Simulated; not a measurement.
Consider the following.

SnS (space group Pnma)

```xyz
16
Lattice="21.9636 0.0000 0.0000 0.0000 3.9543 0.0000 0.0000 0.0000 4.1838" Properties=species:S:1:pos:R:3 pbc="T T T"
Sn     1.2946     2.9657     3.7295
Sn    12.2764     2.9657     3.7295
Sn     9.6872     0.9886     0.4543
Sn    20.6690     0.9886     0.4543
Sn     4.1963     0.9886     1.6376
Sn    15.1781     0.9886     1.6376
Sn     6.7855     2.9657     2.5462
Sn    17.7673     2.9657     2.5462
S      9.3769     2.9657     2.1990
S     20.3587     2.9657     2.1990
S      1.6049     0.9886     1.9847
S     12.5867     0.9886     1.9847
S      7.0958     0.9886     0.1071
S     18.0776     0.9886     0.1071
S      3.8860     2.9657     4.0766
S     14.8678     2.9657     4.0766
```

A phonon eigenvector at X = (0.5, 0.0, 0.0) is frozen into this cell: atom i moves by Q times the vector below, so Q is the largest atomic displacement, in Å. The cell is held. It is one choice among 2 degenerate patterns. (q is in reciprocal vectors of the primitive cell; the cell shown is doubled to hold the pattern.)

| atom | x | y | z |
|---|---|---|---|
| Sn1 | 0.184 | 0.000 | -0.230 |
| Sn2 | -0.184 | 0.000 | 0.230 |
| Sn3 | 0.084 | 0.000 | -0.028 |
| Sn4 | -0.084 | 0.000 | 0.028 |
| Sn5 | -0.164 | 0.000 | -0.246 |
| Sn6 | 0.164 | 0.000 | 0.246 |
| Sn7 | -0.003 | 0.000 | -0.091 |
| Sn8 | 0.003 | 0.000 | 0.091 |
| S9 | 0.019 | 0.000 | 0.060 |
| S10 | -0.019 | 0.000 | -0.060 |
| S11 | 0.100 | 0.000 | 0.906 |
| S12 | -0.100 | 0.000 | -0.906 |
| S13 | -0.032 | 0.000 | 0.415 |
| S14 | 0.032 | 0.000 | -0.415 |
| S15 | -0.104 | 0.000 | 0.995 |
| S16 | 0.104 | 0.000 | -0.995 |

Calculation: LDA (plane waves to 420 eV, PAW, scalar-relativistic). k mesh 2×8×8 (Γ-centred), Fermi-Dirac smearing 0.05 eV. The energy includes the smearing's −TS. SnS was relaxed with its symmetry unable to fall. The zero of ΔE is the undisplaced structure.

The scan covers Q from -0.180 to 0.180 Å in 13 points.

Problem. Which space group does the distorted structure have?

Solution. Pm (No. 6), lowered from Pnma.

Problem. What is the energy change at Q = 0.180 Å?

Solution. 338 meV/cell.

Problem. What harmonic wavenumber does the curvature at Q = 0 give?

Solution. 181 cm⁻¹.

(A displaced cell: forces are minus the slopes of the energy, force constants its curvatures, and phonons follow from these.)
